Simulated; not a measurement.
AlN (wurtzite, space group No. 186), the unnamed program at the PBEsol level (PAW), all energies at zero smearing, with the estimated change up to a 700 eV cutoff added, with one set of potentials and settings (totals compare only within such a set). Cell of 4 atoms (2 Al, 2 N): -1811.928 eV.

```csv
element,reference phase,E (eV/atom)
Al,"Fm-3m, 1 atoms in the cell",-524.5507
N,"P2_13, 8 atoms in the cell",-378.4882
```

Formation energy per atom, worked out: (-1811.928 − 2×(-524.5507) − 2×(-378.4882))/4 = -1.463 eV/atom (-141 kJ per mol of atoms), at 0 K, without zero-point energy or fitted corrections.

Space group P6_3mc (wurtzite). Symmetry was held in the PBEsol relaxation. The references are the lowest solids computed at this level, not always the standard phases (solids in place of the gases).

Potentials: the later of the program's two PAW sets.
